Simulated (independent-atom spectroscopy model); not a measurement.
Microprobe k-ratios of Si₃N₄

Material: Si₃N₄, density 3.17 g/cm³ (nominal value). Simulated microprobe data: single-scattering Monte Carlo (8000 tracks, Dirac elastic cross sections, Joy-Luo stopping), k-ratios against notional pure-element standards, absorption on the way out, no fluorescence or Coster-Kronig feeding. H to Be give no line. Absorption of lines under 1 keV comes from tables that are poor there, so their k-ratios are uncertain by tens of per cent; lines near an edge of the matrix are ill-defined too.

Beam 15 keV at normal incidence, take-off angle 52.5°.

```tsv
line	mass share (%)	k-ratio	k / mass fraction	escaping fraction	mean depth (nm)
Si Kα	60.1	0.553	0.92	0.89	590
N Kα	39.9	0.122	0.31	0.18	650
```

Run: 0.54 s of CPU time on 1 thread of Intel(R) Xeon(R) Processor @ 2.60GHz (shared host), peak memory 0.87 GiB. The time includes the standards where they had not yet been cached.
